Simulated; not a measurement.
Given:

Sn (beta-Sn type, space group I4_1/amd)

```xyz
2
Lattice="-2.9735 2.9735 1.6061 2.9735 -2.9735 1.6061 2.9735 2.9735 -1.6061" Properties=species:S:1:pos:R:3 pbc="T T T"
Sn     0.0000     2.9735     0.8030
Sn     0.0000     0.0000     0.0000
```

In each cell atom 2 (Sn, nearest neighbour Sn at 3.080 Å; its periodic images, 3.21 Å or more away, move with it) moves by s·(-0.965, 0.000, -0.261) (towards the nearest neighbour), the rest being held.

All values below come from PBE (plane waves to 420 eV, PAW, scalar-relativistic). k mesh 13×13×13 (Γ-centred), Fermi-Dirac smearing 0.05 eV. Energies are smeared free energies. With partly filled bands, energies and forces of such displacements shift with the k mesh and the smearing. Sn was relaxed with its symmetry unable to fall. The PAW data are the program's earlier set. The zero of ΔE is the undisplaced structure.

The scan covers s from -0.620 to 0.620 Å in 11 points.

**Question.** Is the energy the same for displacements of ±0.620 Å, and if not, which side lies higher?

**Answer.** Not even: the positive side lies higher at ±0.620 Å. With its periodic images moving along, the atom's site symmetry in this cell is -4m2.

**Question.** What is the energy change at s = 0.620 Å?

**Answer.** 1057 meV/cell.

**Question.** What force acts on the atom along the line at s = -0.620 Å?

**Answer.** 2.63 eV/Å.

**Question.** What is the force constant k = d²E/ds² of this move at s = 0?

**Answer.** 3.01 eV/Å².

(For displaced atoms, the force is minus the slope of the energy, and its curvature is a force constant, which sets phonon frequencies.)
